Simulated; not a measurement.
Relaxation of MnCo

Level of theory: DFT PBE, scalar-relativistic, plane waves, PAW. Run with 420 eV cutoff, 12×12×10 k-mesh, Gaussian smearing of 0.10 eV, collinear spin.

What was changed in CoSn: Sn → Mn on all its sites, cell and atoms relaxed.

With moments and this functional the run may sit in a state above the lowest one.

Command:

```bash
dft run input.yaml --threads 2 --pin off --max-ram 5120MiB --backend cpu --events-out ev --progress --plain --runs-dir out
```

Input:

```yaml
crystal:
  lattice:
    - [4.9065898114, 0.0, 0.0]
    - [-2.4532949057, 4.2492314226, 0.0]
    - [0.0, 0.0, 3.9583337199]
  atoms:
    - { symbol: Co, position: [0.0, 0.5, 0.0], spin: 0.19 }
    - { symbol: Co, position: [0.5, 0.5, 0.0], spin: 0.19 }
    - { symbol: Co, position: [0.5, 0.0, 0.0], spin: 0.19 }
    - { symbol: Mn, position: [0.6666666667, 0.3333333333, 0.5], spin: 3.45 }
    - { symbol: Mn, position: [0.3333333333, 0.6666666667, 0.5], spin: 3.45 }
    - { symbol: Mn, position: [0.0, 0.0, 0.0], spin: 3.8 }
basis:
  ecutwfc: 420
kpoints:
  mp_grid: { grid: [12, 12, 10] }
hamiltonian:
  xc: pbe
scf:
  occupations: { method: gaussian, width: 0.1 }
output:
  forces: true
  stress: true
  eigenvalues: true
  populations: true
magnetization:
  spin_polarized: true
relax:
  adjacent_minimum: "off"
  f_tol: 0.01
  max_steps: 60
  cell: { stress_tol: 0.1 }
```

F is the free energy. Steps run on the plane waves of an earlier cell, but the last one, and at times one on the way, on a freshly chosen basis, so a repeated geometry can differ a little in energy.

Steps:

```json
{"step": "1", "F − F(1) (eV)": "0.0000", "largest force component (eV/Å)": "0.000", "V (Å³/atom)": "13.755", "P (GPa)": "-0.10"}
{"step": "2", "F − F(1) (eV)": "-0.0006", "largest force component (eV/Å)": "0.000", "V (Å³/atom)": "13.749", "P (GPa)": "-0.02"}
{"step": "3", "F − F(1) (eV)": "-0.0009", "largest force component (eV/Å)": "0.000", "V (Å³/atom)": "13.762", "P (GPa)": "-0.08"}
{"step": "4", "F − F(1) (eV)": "-0.0009", "largest force component (eV/Å)": "0.000", "V (Å³/atom)": "13.762", "P (GPa)": "-0.08"}
```

Relaxed structure:

```xyz
6
Lattice="4.8975 0.0000 0.0000 -2.4487 4.2413 0.0000 0.0000 0.0000 3.9750" Properties=species:S:1:pos:R:3 pbc="T T T"
Co   -1.2244    2.1207    0.0000
Co    1.2244    2.1207    0.0000
Co    2.4487    0.0000    0.0000
Mn    2.4487    1.4138    1.9875
Mn    0.0000    2.8276    1.9875
Mn    0.0000    0.0000    0.0000
```

The structure is hexagonal, space group P6/mmm (No. 191). Conventional cell: a = 4.897 Å, b = 4.897 Å, c = 3.975 Å, α = 90.00°, β = 90.00°, γ = 120.00°. Around Co (site symmetry mmm) lie 6 Mn at 2.44 to 2.45 Å and 4 Co at 2.45 Å. Around Mn (site symmetry -6m2) lie 6 Co at 2.44 Å. Around Mn (site symmetry 6/mmm) lie 6 Co at 2.45 Å.

The run converged. 